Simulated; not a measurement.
Relaxed LiTaO$_{3}$ (LiNbO3 type, space group R3c):

```
LiTaO3
1.0
    2.59549     1.49851     4.63811
   -2.59549     1.49851     4.63811
    0.00000    -2.99701     4.63811
Li Ta O
2 2 6
Cartesian
  0.00000   0.00000   9.82222
  0.00000   0.00000   2.86505
  0.00000   0.00000  13.74624
  0.00000   0.00000   6.78907
 -0.63146   1.45702   8.14400
  1.57755  -0.18165   8.14400
 -0.94609  -1.27537   8.14400
  1.01794   1.31685   5.82494
  0.63146  -1.53999   5.82494
 -1.64940   0.22314   5.82494
```

A phonon eigenvector at Γ is frozen into this cell: atom i moves by Q times the vector below, so Q is the largest atomic displacement, in Å. The cell is held.

```tsv
atom	x	y	z
Li1	0.000	0.000	-0.004
Li2	0.000	0.000	0.004
Ta3	0.000	0.000	-0.026
Ta4	0.000	0.000	0.026
O5	0.105	0.795	0.597
O6	0.636	-0.488	0.597
O7	-0.741	-0.307	0.597
O8	0.636	0.488	-0.597
O9	0.105	-0.795	-0.597
O10	-0.741	0.307	-0.597
```

Calculation: PBE (plane waves to 420 eV, PAW, scalar-relativistic). k mesh 8×8×8 (Γ-centred), Fermi-Dirac smearing 0.05 eV. Stress and pressure are positive under compression. Left out: 2 of 13 points, with atoms too close for the PAW data. LiTaO3 is run without spin polarisation. LiTaO3 was relaxed with its symmetry unable to fall. Spin-orbit coupling is left out, though Ta is heavy. The PAW data are the program's earlier set.

```
Q (Å)   P (GPa)
------  -------
-0.150      ___
-0.120      7.6
-0.090      ___
-0.060      1.9
-0.030      0.5
0.000       0.0
0.030       0.5
0.060       1.9
0.090       ___
0.120       7.6
0.150       ___
```

Problem. Some entries are withheld; supply them.

Solution. 
- -0.150, P (GPa): 11.9
- -0.090, P (GPa): 4.2
- 0.090, P (GPa): 4.2
- 0.150, P (GPa): 11.9

(A displaced cell: forces are minus the slopes of the energy, force constants its curvatures, and phonons follow from these.)
